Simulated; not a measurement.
Clean, relaxed (111) surface of Ge, space group Fd-3m (No. 227), its top face closed with H, its bottom face closed with H (top face towards +c; held atoms: 1, 2, 3, 4, 5, 6, 7, 8):

```
CELL_PARAMETERS angstrom
8.06015 0.00000 0.00000
-4.03007 6.98029 0.00000
0.00000 0.00000 23.17318
ATOMIC_POSITIONS crystal
Ge 0.66667 0.33333 0.41125
Ge 0.66667 0.83333 0.41125
Ge 0.16667 0.33333 0.41125
Ge 0.16667 0.83333 0.41125
Ge 0.50000 0.50000 0.44675
Ge 0.50000 0.00000 0.44675
Ge 0.00000 0.50000 0.44675
Ge 0.00000 0.00000 0.44675
Ge 0.00000 0.50000 0.55241
Ge 0.00000 0.00000 0.55241
Ge 0.50000 0.50000 0.55241
Ge 0.50000 0.00000 0.55241
Ge 0.83333 0.66667 0.58636
Ge 0.83333 0.16667 0.58636
Ge 0.33333 0.66667 0.58636
Ge 0.33333 0.16667 0.58636
H 0.66667 0.33333 0.34419
H 0.66667 0.83333 0.34419
H 0.16667 0.33333 0.34419
H 0.16667 0.83333 0.34419
H 0.83333 0.66667 0.65348
H 0.83333 0.16667 0.65348
H 0.33333 0.66667 0.65348
H 0.33333 0.16667 0.65348
```

All numbers below come from an electronic-structure code, DFT PBE+D3(BJ), scalar-relativistic, plane waves, PAW. Plane waves to 420 eV, a k mesh through Γ of 3×3×1 on the computed 30-atom cell and Gaussian smearing (0.10 eV); no spin polarisation. A dipole correction removes the field between periodic images along c.

CH3OH is put on the top face, one molecule per 56.3 Å², and relaxed from 2 starts; the cell is lengthened along c to keep the vacuum. E_ads is per molecule, from the clean relaxed slab and the free relaxed molecule; negative means bound; no zero-point or thermal terms, forces under 0.04 eV/Å, and the free molecule is spin-polarised where open-shell. Heights count from the highest slab atom. Δp counts per cell along +c.

| start | E_ads (eV) | molecule | lowest atom's height (Å) | shortest contact | Δp (e·Å) |
| --- | --- | --- | --- | --- | --- |
| heteroatom down, lowest atom H over a top H site | -0.18 | whole | 0.93 | H–H 1.83 Å | +0.032 |
| random tilt, lowest atom H over a top H site | -0.21 | whole | 1.08 | H–H 1.88 Å | -0.056 |

Each end is the local minimum that its start leads to.

Wall time of the runs, where recorded: PBE+D3(BJ) cell relaxation (2 atoms), 4.9 s; PBE+D3(BJ) single point (3 runs, 6 to 30 atoms), 6.9 to 51 s each; PBE+D3(BJ) relaxation (3 runs, 24 to 30 atoms), 21 s to 31 min each. They ran on 4 threads of various Arm Neoverse and Intel Xeon processors. Launch command of the longest: `dft run input.yaml --threads 4 --pin off --max-ram 10240MiB --backend cpu --events-out ev --progress --plain --runs-dir out`. The times give a sense of scale, and aren't a controlled comparison. The hosts were shared with other jobs. The program was a development build.
